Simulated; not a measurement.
**AcSb in the CsCl-type structure**

Computed with an electronic-structure code (plane waves, PAW, 600 eV cutoff): r²SCAN, scalar-relativistic, no spin polarisation, Γ-centred 8×8×8 mesh, 0.05 eV Gaussian smearing. The datasets are the program's generated set soft_2.

```
Ac Sb
1.0
     4.10261    0.00000    0.00000
     0.00000    4.10261    0.00000
     0.00000    0.00000    4.10261
Ac Sb
1 1
Direct
  0.00000 0.00000 0.00000
  0.50000 0.50000 0.50000
```

This is a trial structure made by placing the elements on a prototype's sites, so it needn't be the stable form.

The cell has space group Pm-3m (read at 0.01 Å). In it the stress is 0.00, 0.00, 0.00, 0.00, 0.00, 0.00 GPa and the largest force component 0.000 eV/Å. Each change below starts from this cell, without further relaxation. Stress is in GPa, positive in compression, in the order xx, yy, zz, yz, xz, xy; energies are counted from the cell above and are free energies with the smearing's entropy, which match forces and stress in a metal.

Problem. What happens when atom 1 (Ac) is moved by 0.02 Å along z?

Solution. The energy changes by 0.2 meV per cell, and the force on it along the shift is -0.0217 eV/Å (−F/u = 1.08 eV/Å²). Stress: 0.01, 0.01, -0.01, 0.00, 0.00, 0.00.
```tsv
atom	Fx (eV/Å)	Fy	Fz
Ac1	0.000	0.000	-0.022
Sb2	0.000	0.000	0.022
```

Problem. A single strain component, atoms carried along, gave the stress 1.09, 0.27, 0.27, 0.00, 0.00, 0.00. Which component, and about how large?

Solution. An engineering strain of -1 % in xx; the energy changes by 2.5 meV per cell.

Problem. All atoms and the cell are disturbed at random:
```
CELL_PARAMETERS angstrom
4.04951 -0.01048 0.00043
-0.01048 4.11365 -0.02903
0.00043 -0.02903 4.06262
ATOMIC_POSITIONS crystal
Ac 0.01109 0.98894 0.00251
Sb 0.48891 0.51106 0.49749
```
Give the energy change, the stress and the forces.

Solution. 17.8 meV per cell; stress 1.61, 0.59, 1.79, -0.07, 0.04, -0.18 GPa.
```tsv
atom	Fx (eV/Å)	Fy	Fz
Ac1	-0.103	0.149	-0.012
Sb2	0.103	-0.149	0.012
```

For elements this heavy, spin–orbit coupling would shift levels and gaps; it isn't included here.

Time and hardware: 4 timed runs behind this (r2SCAN single point; inputs of 2 atoms) took 14 to 76 s of wall time each, on 2 threads of Arm Neoverse V1. Launch command: `dft run input.yaml --threads 2 --pin off --max-ram 3072MiB --backend cpu --events-out ev --progress --plain --runs-dir out`. The hosts were shared, and the program was a development build.
